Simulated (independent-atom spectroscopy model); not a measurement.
X-ray fluorescence of InF₃

Material: InF₃, density 4.957 g/cm³ (from a DFT-relaxed cell). Simulated primary fluorescence of a thick homogeneous sample (Sherman equation, xraylib cascade cross sections); no secondary enhancement or detector response. Only a fixed set of main lines is modelled (Kα, Kβ; from Sc Lℓ, Lη, Lα, Lβ1-4,6,15, Lγ1-3; from Gd Mα and Mβ, which are rough), and Siegbahn partners within 80 eV are merged at their weighted mean. Lines under 1 keV or 0.3 % are left out.

Conditions: 12 keV photons, incidence 90°, take-off 30° from the surface.

```
energy (keV)  assignment  relative intensity  depth (μm)
       2.905       In Lℓ                 2.8         1.8
       3.112       In Lη                 1.1         2.2
       3.286    In Lα1,2               100.0         2.5
       3.487      In Lβ1                49.9         2.8
       3.559    In Lβ3,4                20.6         3.0
       3.608      In Lβ6                0.93         3.1
       3.714   In Lβ2,15                14.7         3.3
       3.922      In Lγ1                 2.8         1.4
       4.160    In Lγ2,3                 1.7         1.2
```

The depth is the 1/e sampling depth of each line in this geometry.

No peak is listed for F: its lines are not excited, lie outside the range or fall under the cut.
